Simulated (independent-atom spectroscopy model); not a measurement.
Ion backscattering of CeInAu

Material: CeInAu, density 10.313 g/cm³ (from a cell in the Crystallography Open Database). Simulated ion backscattering from a thin film (Rutherford cross sections with L'Ecuyer screening, mean atomic weights, no energy loss or resonances); ideal resolution, and atoms about as light as the ion give no peak.

Conditions: 0.1 MeV ¹H ions, scattering angle 150°.

```csv
energy (keV),assignment,relative intensity,kinematic factor,cross section (b/sr)
96.8,In,42.1,0.9678,326
97.4,Ce,57.5,0.9735,445
98.1,Au,100.0,0.9811,774
```

Q: How do the shares of the listed intensity compare with the atomic fractions?

A: Au: 50.1 % of the intensity, 33.3 % of the atoms; Ce: 28.8 % of the intensity, 33.3 % of the atoms; In: 21.1 % of the intensity, 33.3 % of the atoms. The Rutherford cross section grows roughly as Z².
